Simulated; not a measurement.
An input:

Input:
```yaml
crystal:
  lattice:
    - [3.0040315309, 0.0, 0.0]
    - [0.0, 3.0040315309, 0.0]
    - [0.0, 0.0, 3.0040315309]
  atoms:
    - { symbol: Ru, position: [0.0, 0.0, 0.0] }
    - { symbol: Al, position: [0.5, 0.5, 0.5] }
kpoints:
  mp_grid: { grid: [14, 14, 14] }
  band_path:
    path:
      - [[0.0, 0.0, 0.0], [0.0, 0.5, 0.0], [0.5, 0.5, 0.0], [0.0, 0.0, 0.0], [0.5, 0.5, 0.5], [0.0, 0.5, 0.0]]  # Γ-X-M-Γ-R-X
      - [[0.5, 0.5, 0.5], [0.5, 0.5, 0.0]]  # R-M
    npoints: 18
basis: { xc_grid: 2 }
hamiltonian:
  xc: pbe
  pseudopotentials: { kind: paw }
scf:
  n_extra_bands: 8
  convergence: { dr2_threshold: 0.0000000001 }
  occupations: { method: gaussian, width: 0.1 }
checkpoint: { write: metal.run }
output:
  forces: true
  stress: true
  eigenvalues: true
  cutoff_correction: 700 eV
  dos:
    e_range: [-15.0, 12.0]
    de: 0.05
    nscf_kmesh: { grid: [21, 21, 21] }
    projected: { site_lists: { cell: [Al, Ru] } }
```

### Question
How many symmetry operations and irreducible k-points will the run report?

### Answer
48 operations, 120 of 2744 k-points.

### Question
With a cutoff of 420 eV, how many plane waves at Γ?

### Answer
515.

It took very roughly 7 core-seconds on shared server cores.

Space group Pm-3m (CsCl type). The cell was relaxed with PBE under the symmetry of its start. The run is not spin-polarised.

Potentials: the later of the program's two PAW sets.

The program is a plane-wave DFT code.
